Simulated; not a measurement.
## Magnetic orders of ZnCo$_{3}$

The calculation used an electronic-structure code, DFT r2SCAN, scalar-relativistic, plane waves, PAW.

```
Zn Co
1.0
     0.00000    2.84463    2.84463
     2.84463    0.00000    2.84463
     2.84463    2.84463    0.00000
Zn Co
1 3
Direct
  0.00000 0.00000 0.00000
  0.25000 0.25000 0.25000
  0.75000 0.75000 0.75000
  0.50000 0.50000 0.50000
```

* plane-wave cutoff: 500 eV
* Γ-centred k-mesh: 12×12×12
* occupation rule: Gaussian smearing, 0.1 eV
* list of starting moments (μB, in atom order): 0 3 3 3
* check for lower electronic states after the SCF: off

All runs keep this geometry, which isn't relaxed for the lowest state (largest force there 0.000 eV/Å, pressure -2.7 GPa) and needn't be a stable compound; relaxing each order would shift the differences by some 40 meV/atom, going by the pressures and a bulk modulus of about 150 GPa. Signs run over the atoms with starting moments. r2SCAN tends to overstate moments in metals, so a weak moment here may be absent in the real material. Site moments are spin moments in atom-centred spheres that scale with the neighbour distance. The states are those that the runs reached from these starts; a lower one can exist.

Task: Starts tried: no spin; ferromagnetic; ferrimagnetic in the cell, signs ++-. Which state comes out lowest, and what are the moments?

Result: The lowest state is ferromagnetic, reached from the start “ferromagnetic”, with site moments (μB) Co +1.71 (×2), Co +2.21.

```json
{"start": "no spin", "ends": "non-magnetic", "energy above lowest (meV/atom)": "484", "site moments (μB)": "none over 0.05", "gap on mesh (eV)": "metal", "P (GPa)": "-13.2"}
{"start": "ferromagnetic", "ends": "ferromagnetic", "energy above lowest (meV/atom)": "0.00", "site moments (μB)": "Co +1.71 (×2), Co +2.21", "gap on mesh (eV)": "metal", "P (GPa)": "-2.7"}
{"start": "ferrimagnetic in the cell, signs ++-", "ends": "ferrimagnetic", "energy above lowest (meV/atom)": "292", "site moments (μB)": "Co +1.42 (×2), Co -1.55", "gap on mesh (eV)": "metal", "P (GPa)": "-1.6"}
```

Cost: 3 runs of about 1.9 core-minutes in all, on Intel Xeon (Ice Lake) (shared hosts).